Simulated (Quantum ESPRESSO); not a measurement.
```
CELL_PARAMETERS angstrom
      4.82357     0.00000     0.00000
      0.00000     4.82357     0.00000
      0.00000     0.00000     7.64423
ATOMIC_POSITIONS crystal
  Ba 0.50000 0.00000 0.82923
  Ba 0.00000 0.50000 0.17077
  H  0.50000 0.50000 0.00000
  H  0.00000 0.00000 0.00000
  I  0.00000 0.50000 0.66074
  I  0.50000 0.00000 0.33926
```
The cell was made here from a computed Materials Project entry: strained by -2 % along the unique axis and by +1 % across it, atoms relaxed (PBE without dispersion, pw.x of a modified build of Quantum ESPRESSO, symmetry kept). The parent is BaHI in P4/nmm; whether this form has been observed was not checked. Stability against distortions was not tested.

A lattice sum over point charges, one formal value an element (Ba +2, H -1, I -1), with no Sternheimer factor, costs far less than a self-consistent run. Taken along the main axis of each site's self-consistent tensor, it gives:

```json
[
 {"site": "Ba (atoms 1, 2)", "V along that axis, point charges (a.u.)": "0.004"},
 {"site": "I (atoms 5, 6)", "V along that axis, point charges (a.u.)": "0.000"}
]
```

Q: How do the values of PBE PAW (JTH datasets; density from pw.x of Quantum ESPRESSO, gradients reconstructed from it by a script) compare?

A: 
```json
[
 {"site": "Ba", "Vzz, PAW (a.u.)": "0.420", "PAW over point charges": "120"},
 {"site": "I", "Vzz, PAW (a.u.)": "0.169", "PAW over point charges": "–"}
]
```
  Cores are frozen. Ba, I had no test against all-electron runs. Spin–orbit coupling is left out, a limit on Ba, I.
